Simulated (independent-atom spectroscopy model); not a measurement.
Model calculation of the refractive index n = 1 − δ + i β from Henke atomic scattering factors, independent atoms; the tables cover 30 eV to 30 keV.

The intended calculation: V₂CoP₂O₁₀, density 3.577 g/cm³, photon energy 22162.9 eV.

Task: This was typed. What does the program do?

```yaml
formula: V2CoP2O10
density: 3.577   # g/cm3
photon_energy: 60000   # eV
```

Result: It refuses the input: photon energy outside the tables. The typed 60000 eV is above 30 keV. The sound input gives δ = 1.453e-06 and β = 1.154e-08.
